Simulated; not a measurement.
NbSnSe:
```yaml
crystal:
  lattice:
    - [3.88524, 0.00000, 0.00000]
    - [0.00000, 3.88524, 0.00000]
    - [0.00000, 0.00000, 7.92278]
  atoms:
    - { symbol: Nb, position: [0.00000, 0.50000, 0.72282] }
    - { symbol: Nb, position: [0.50000, 0.00000, 0.27718] }
    - { symbol: Sn, position: [0.00000, 0.00000, 0.00000] }
    - { symbol: Sn, position: [0.50000, 0.50000, 0.00000] }
    - { symbol: Se, position: [0.50000, 0.00000, 0.61998] }
    - { symbol: Se, position: [0.00000, 0.50000, 0.38002] }
```

Relaxed with PBEsol. Special points in fractions of this cell's reciprocal vectors: Γ (0.000, 0.000, 0.000); X (0.000, 0.500, 0.000); M (0.500, 0.500, 0.000); Z (0.000, 0.000, 0.500); R (0.000, 0.500, 0.500); A (0.500, 0.500, 0.500).

**Question.** List the band energies nearest the Fermi level at these points for plane-wave PAW PBEsol.

**Answer.** In eV from the Fermi level; about four levels below and three above (degenerate sets whole), none deeper than 8.9 eV; points with the same levels are listed once.

```tsv
k	below	above
Γ	-0.31 -0.20 -0.20 -0.20	0.27 1.28 2.46 2.46
X	-1.33 -1.33 -0.12 -0.12	1.04 1.04 1.40 1.40
M	-3.74 -3.74 -2.46 -2.46	0.83 0.83 1.06 1.06
Z	-1.83 -1.83 -0.36 -0.19	0.12 0.19 0.19
R	-2.19 -2.19 -0.99 -0.99	0.20 0.20 1.09 1.09 1.09 1.09
A	-3.32 -3.32 -2.91 -2.91	0.53 0.53 0.83 0.83
```

Space group P4/nmm. The start of the workflow was typed in or built on a structure type; neither database checked (COD, Materials Project) lists it. Whether it is the stable phase at ambient conditions was not checked. Symmetry was held in the PBEsol relaxation; whether a distortion lowers the energy is not shown. The workflow began spin-polarised and lost its moments. The volume moved by -19 % from the start of the relaxation. Spin–orbit coupling is left out wherever it is not named.

Potentials: the earlier of the program's two PAW sets. The files were generated under PBE; for other functionals the program regenerates the frozen cores, and for LDA and PBEsol the local potential too.
